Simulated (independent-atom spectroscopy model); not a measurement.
**Data sheet for Cs₃Mo₂Cl₉ from an independent-atom model**

Density 3.563 g/cm³ (from a DFT-relaxed cell); formula mass 910 g/mol; mass fractions Cs 43.8 %, Mo 21.1 %, Cl 35.1 %.

**X-ray optical constants.** With n = 1 − δ + iβ, δ and β are computed by summing Henke factors over the formula unit; they are rough near edges. The attenuation length counts photoabsorption alone, and no critical angle is given where β exceeds 0.3 δ.

```tsv
hν (eV)	δ	β	attenuation length (μm)	critical angle (°)
183.3	5.445e-03	1.048e-03	0.514	5.98
524.9	1.512e-03	7.305e-04	0.257	–
551	1.392e-03	6.247e-04	0.287	–
1190	3.907e-04	1.277e-04	0.649	–
1486.7	2.597e-04	6.387e-05	1.04	1.31
1740	1.923e-04	3.829e-05	1.48	1.12
9251.7	7.680e-06	5.477e-07	19.5	0.225
10600	5.848e-06	3.299e-07	28.2	0.196
12398.4	4.265e-06	1.832e-07	43.4	0.167
14200	3.241e-06	1.098e-07	63.3	0.146
```

The total electron density is 0.948 per Å³.

**Photon attenuation.** Mixture-rule values, computed from tabulated elemental coefficients (Elam et al. 2002): photoabsorption, coherent and incoherent scattering.

| hν (keV) | μ/ρ (cm²/g) | half-value layer (mm) | photo (%) | coherent (%) | incoherent (%) |
| --- | --- | --- | --- | --- | --- |
| 1.83 | 1650 | 0.00118 | 99.7 | 0.3 | 0.0 |
| 7.46 | 254.0 | 0.00766 | 98.9 | 1.0 | 0.0 |
| 10 | 116.8 | 0.0167 | 98.2 | 1.7 | 0.1 |
| 50 | 7.584 | 0.257 | 95.3 | 3.1 | 1.6 |
| 59.54 | 4.768 | 0.408 | 93.7 | 3.7 | 2.6 |
| 99 | 1.266 | 1.54 | 84.6 | 5.9 | 9.5 |
| 356 | 0.1226 | 15.9 | 23.5 | 5.7 | 70.9 |
| 511 | 0.09031 | 21.5 | 12.5 | 3.8 | 83.7 |

**Photoelectron survey.** Simulated without chemical shifts from Dirac-Slater cross sections, dipole angular factors and TPP-2M paths; analyser transmission is flat. The TPP-2M gap parameter is set to 0, which shortens the paths if the solid is an insulator. Listed are full shells bound by more than 14 eV, with kinetic energy above 150 eV and area above 1 % of the strongest (a doublet is listed only if both partners pass the cuts on binding and kinetic energy, and then whole if its stronger partner passes 1 %); Auger lines and the 2s levels of N, O and F are left out, and shallow levels are bands in real solids.

Conditions: photon energy 1486.7 eV, 54.7° between source and analyser.

```
binding energy (eV)  assignment  relative intensity
               18.0       Cl 3s                 3.9
               22.7       Cs 5s                 1.3
               35.5    Mo 4p3/2                 4.0
               37.6    Mo 4p1/2                 2.1
               63.2       Mo 4s                 2.0
               77.5    Cs 4d5/2                21.2
               79.8    Cs 4d3/2                14.7
              161.3    Cs 4p3/2                16.7
              172.4    Cs 4p1/2                 8.2
              200.0    Cl 2p3/2                28.7
              202.0    Cl 2p1/2                14.7
              227.9    Mo 3d5/2                23.2
              231.1    Mo 3d3/2                15.9
              232.3       Cs 4s                 6.7
              270.0       Cl 2s                31.2
              394.0    Mo 3p3/2                22.4
              411.6    Mo 3p1/2                11.3
              506.3       Mo 3s                 8.2
              726.6    Cs 3d5/2               100.0
              740.5    Cs 3d3/2                68.2
             1003.0    Cs 3p3/2                35.7
             1071.0    Cs 3p1/2                14.9
             1211.0       Cs 3s                 8.0
```

**Electron-excited X-ray lines.** Line intensities are computed for a thin foil, without absorption or detector efficiency. Only a fixed set of main lines is modelled (Kα, Kβ; from Sc Lℓ, Lη, Lα, Lβ1-4,6,15, Lγ1-3; from Gd Mα and Mβ, which are rough), and Siegbahn partners within 80 eV are merged at their weighted mean. Lines under 0.5 % are left out.

Conditions: 60 keV beam, spectrum up to 20 keV.

```
energy (keV)  assignment  relative intensity
       2.016       Mo Lℓ                0.97
       2.293    Mo Lα1,2                25.4
       2.395      Mo Lβ1                 9.1
       2.467    Mo Lβ3,4                 2.0
       2.518   Mo Lβ2,15                0.86
       2.622    Cl Kα1,2               100.0
       2.816    Cl Kβ1,3                 8.1
       3.795       Cs Lℓ                 1.1
       4.285    Cs Lα1,2                29.2
       4.620      Cs Lβ1                12.9
       4.690    Cs Lβ3,4                 5.1
       4.935   Cs Lβ2,15                 4.4
       5.281      Cs Lγ1                 2.0
       5.549    Cs Lγ2,3                 1.1
      17.374      Mo Kα2                 2.2
      17.479      Mo Kα1                 4.1
      19.601    Mo Kβ1,3                 1.1
```
